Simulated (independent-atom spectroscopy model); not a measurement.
# X-ray reflectivity of TiN / Al / InP

Simulated: specular X-ray reflectivity by Parratt recursion with Névot-Croce roughness and Henke factors; no beam divergence or background; θ is the grazing angle of incidence, not 2θ. Photon energy 10000 eV; layers from the top.

```
layer  density (g/cm³)  thickness (nm)  roughness of its top (nm)
  TiN             4.74            5.49                          1
   Al             2.61            5.14                        0.8
  InP             4.81       substrate                       0.82
```

```csv
θ (°),log₁₀ R
0.1,-0.02
0.15,-0.03
0.2,-0.07
0.25,-1.71
0.3,-1.13
0.35,-1.19
0.4,-1.43
0.45,-1.81
0.5,-2.34
0.55,-3.09
0.6,-3.78
0.65,-3.63
0.7,-3.66
0.75,-3.96
0.8,-4.51
0.85,-4.59
0.9,-4.26
0.95,-4.13
1,-4.18
1.05,-4.37
1.1,-4.70
1.15,-5.20
1.2,-5.99
1.25,-7.42
1.3,-6.71
1.35,-6.63
1.4,-6.99
1.45,-7.73
1.5,-7.33
1.55,-6.94
1.6,-6.84
1.65,-6.90
1.7,-7.07
1.75,-7.35
1.8,-7.71
1.85,-8.12
1.9,-8.55
1.95,-8.94
```

The reflectivity stays below one half from 0.25° on. Away from its ends the grid shows 5 minima deeper than 0.02 in log₁₀ R, and log₁₀ R is -8.9 at 1.95°.
